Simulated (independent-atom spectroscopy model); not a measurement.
# YbB₁₂: photoelectron survey

Material: YbB₁₂, density 4.844 g/cm³ (from a cell in the Crystallography Open Database). Simulated survey. Each area is atoms × Dirac-Hartree-Slater cross section × dipole angular factor (unpolarised light) × TPP-2M mean free path, with flat transmission and tabulated elemental binding energies, so there are no chemical shifts. The TPP-2M gap parameter is set to 0, which shortens the paths if the solid is an insulator. At this photon energy non-dipole terms are ignored and TPP-2M is extrapolated. Listed are full shells bound by more than 14 eV, with kinetic energy above 150 eV and area above 1 % of the strongest (a doublet is listed only if both partners pass the cuts on binding and kinetic energy, and then whole if its stronger partner passes 1 %); Auger lines and the 2s levels of N, O and F are left out, and shallow levels are bands in real solids.

Input settings:

```yaml
task: "xps"
elements: ["Yb", "B"]
counts: [1, 12]
density: 4.844   # g/cm^3
photon_energy: 9251.7   # eV
source_analyser_angle: 54.7   # deg
valence_electrons: 44
tpp_gap_parameter: 0.0   # eV
```

Conditions: photon energy 9251.7 eV, 54.7° between source and analyser.

| binding energy (eV) | assignment | relative intensity |
| --- | --- | --- |
| 24.1 | Yb 5p3/2 | 3.2 |
| 30.3 | Yb 5p1/2 | 2.0 |
| 52.0 | Yb 5s | 2.6 |
| 182.4 | Yb 4d5/2 | 12.4 |
| 188.0 | B 1s | 4.4 |
| 191.2 | Yb 4d3/2 | 9.4 |
| 339.7 | Yb 4p3/2 | 25.6 |
| 388.7 | Yb 4p1/2 | 15.3 |
| 480.5 | Yb 4s | 15.2 |
| 1528.0 | Yb 3d5/2 | 56.5 |
| 1576.0 | Yb 3d3/2 | 42.3 |
| 1950.0 | Yb 3p3/2 | 100.0 |
| 2173.0 | Yb 3p1/2 | 57.3 |
| 2398.0 | Yb 3s | 49.2 |
